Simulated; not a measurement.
SiO$_{2}$ (CdI2 type, space group No. 164) under volume change, PBE+D3(BJ) in a plane-wave PAW code, shape and atoms relaxed at each volume.

```csv
V (Å³/atom),E − E(relaxed) (meV/atom),P (GPa),gap on the k-mesh (eV)
8.721,14.3,6.44,6.23
9.008,5.5,3.50,6.18
9.296,1.2,1.42,6.16
9.583,0.0,0.00,6.15
9.871,0.8,-0.89,6.16
10.158,?,?,?
10.446,?,?,?
```

Question: Some entries are withheld; supply them.

Answer: 
- 10.158, E − E(relaxed) (meV/atom): 2.9
- 10.158, P (GPa): -1.44
- 10.158, gap on the k-mesh (eV): 6.18
- 10.446, E − E(relaxed) (meV/atom): 5.7
- 10.446, P (GPa): -1.68
- 10.446, gap on the k-mesh (eV): 6.20

Question: What does a third-order Birch–Murnaghan fit give for V₀, B₀ and B′?

Answer: V₀ = 9.58 Å³/atom, B₀ = 38.4 GPa, B′ = 13.6.

Space group P-3m1 (CdI2 type). The cell is a constructed one: a structure type filled with these elements; neither database checked (COD, Materials Project) lists it. It is not the phase usual at ambient conditions (α-quartz, space group No. 152 or its mirror image, No. 154). The cell was relaxed with PBE+D3(BJ) under the symmetry of its start; phonons on a q-mesh show no instability.

Potentials: the later of the program's two PAW sets.
